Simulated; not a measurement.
N:
```
CELL_PARAMETERS angstrom
      4.08757     0.00000     0.00000
      0.00000     4.08757     0.00000
      0.00000     0.00000     5.34009
ATOMIC_POSITIONS crystal
  N  0.90472 0.90472 0.00000
  N  0.09528 0.09528 0.00000
  N  0.59528 0.40472 0.50000
  N  0.40472 0.59528 0.50000
```

Relaxed with PBE+D3(BJ). Special points in fractions of this cell's reciprocal vectors: Γ (0.000, 0.000, 0.000); X (0.000, 0.500, 0.000); M (0.500, 0.500, 0.000); Z (0.000, 0.000, 0.500); R (0.000, 0.500, 0.500); A (0.500, 0.500, 0.500).

Q: List the band energies nearest the valence-band maximum at these points for plane-wave PAW PBE+D3(BJ).

A: In eV from the valence-band maximum; about four levels below and three above (degenerate sets whole), none deeper than 8.9 eV; points with the same levels are listed once.

```json
[
 {"k": "Γ", "below": "-1.39 -1.39 -1.30 -0.98 -0.19", "above": "6.98 7.86 8.23 8.23"},
 {"k": "X", "below": "-1.60 -1.60 -1.59 -1.59 -0.23 -0.23", "above": "8.01 8.01 8.02 8.02"},
 {"k": "M", "below": "-1.54 -1.54 -0.03 -0.03", "above": "7.79 7.79 8.77 8.77"},
 {"k": "Z", "below": "-1.41 -1.41 -0.42 -0.42", "above": "7.40 7.40 8.21 8.21"},
 {"k": "R", "below": "-1.39 -1.39 -0.28 -0.28", "above": "7.65 7.65 8.32 8.32"},
 {"k": "A", "below": "-1.58 -1.58 0.00 0.00", "above": "7.82 7.82 8.77 8.77"}
]
```

Space group P4_2/mnm. The first step of the workflow began from a Materials Project structure, measured or hypothetical; the Crystallography Open Database copy checked does not list it. It is not the usual solid phase (space group No. 205). The cell was relaxed with PBE+D3(BJ) under the symmetry of its start; whether a distortion lowers the energy is not shown. The substance is a gas or liquid at ambient conditions.

Potentials: the earlier of the program's two PAW sets.
